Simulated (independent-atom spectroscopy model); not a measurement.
X-ray reflectivity of VO₂ / Si

Simulated: specular X-ray reflectivity by Parratt recursion with Névot-Croce roughness and Henke factors; no beam divergence or background; θ is the grazing angle of incidence, not 2θ. Photon energy 8047.8 eV; layers from the top.

```
layer  density (g/cm³)  thickness (nm)  roughness of its top (nm)
  VO₂             3.93             3.1                       0.29
   Si             2.33       substrate                       0.96
```

```
θ (°)  log₁₀ R
  0.1    -0.02
 0.15    -0.03
  0.2    -0.06
 0.25    -0.71
  0.3    -1.14
 0.35    -1.41
  0.4    -1.63
 0.45    -1.81
  0.5    -1.98
 0.55    -2.13
  0.6    -2.28
 0.65    -2.42
  0.7    -2.56
 0.75    -2.70
  0.8    -2.84
 0.85    -2.97
  0.9    -3.11
 0.95    -3.24
    1    -3.37
 1.05    -3.50
  1.1    -3.62
 1.15    -3.74
  1.2    -3.84
 1.25    -3.94
  1.3    -4.03
 1.35    -4.12
  1.4    -4.19
 1.45    -4.26
  1.5    -4.32
 1.55    -4.38
  1.6    -4.44
 1.65    -4.50
  1.7    -4.55
 1.75    -4.61
  1.8    -4.67
 1.85    -4.72
  1.9    -4.78
 1.95    -4.84
    2    -4.90
 2.05    -4.96
  2.1    -5.01
 2.15    -5.07
  2.2    -5.13
 2.25    -5.19
  2.3    -5.24
 2.35    -5.30
  2.4    -5.35
 2.45    -5.41
  2.5    -5.46
 2.55    -5.52
```

The reflectivity stays below one half from 0.25° on. Away from its ends the grid shows no minima deeper than 0.02 in log₁₀ R, and log₁₀ R is -5.5 at 2.55°.
